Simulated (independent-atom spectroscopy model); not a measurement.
# MoP₄: calculated X-ray and electron spectroscopy data

Density 4.531 g/cm³ (from a cell in the Crystallography Open Database); formula mass 220 g/mol; mass fractions Mo 43.6 %, P 56.4 %.

**Microprobe k-ratios.** Simulated microprobe data: single-scattering Monte Carlo (8000 tracks, Dirac elastic cross sections, Joy-Luo stopping), k-ratios against notional pure-element standards, absorption on the way out, no fluorescence or Coster-Kronig feeding. H to Be give no line.

Beam 10 keV at normal incidence, take-off angle 52.5°.

```
 line  mass share (%)  k-ratio  k / mass fraction  escaping fraction  mean depth (nm)
Mo Lα            43.6    0.355               0.81               0.86              180
 P Kα            56.4    0.595               1.06               0.94              190
```

**Electron backscattering and penetration.** Simulated by single-scattering Monte Carlo in a thick homogeneous target (6000 tracks per energy, so values carry statistical noise): Dirac partial-wave elastic cross sections of free atoms and continuous slowing down by the Joy-Luo formula, without straggling or secondary electrons. Tracks are followed down to 3 % of the beam energy or 100 eV, whichever is larger.

Beam tilt 70° from the normal.

| beam (keV) | backscatter coefficient | mean exit energy / beam energy | depth holding 99 % of tracks (nm) | median deposition depth (nm) | radius holding 90 % of exits (nm) |
| --- | --- | --- | --- | --- | --- |
| 25 | 0.56 | 0.81 | 2500 | 650 | 1600 |
| 30 | 0.56 | 0.81 | 3500 | 880 | 2100 |
| 50 | 0.57 | 0.81 | 8100 | 2100 | 5200 |

Timing: of two timed runs behind this (inputs of 10 atoms), the shorter needed 0.45 s of wall time and the longer 2.2 s, on one thread of Intel Xeon at 2.6 GHz (Ice Lake). The hosts were shared with other jobs.
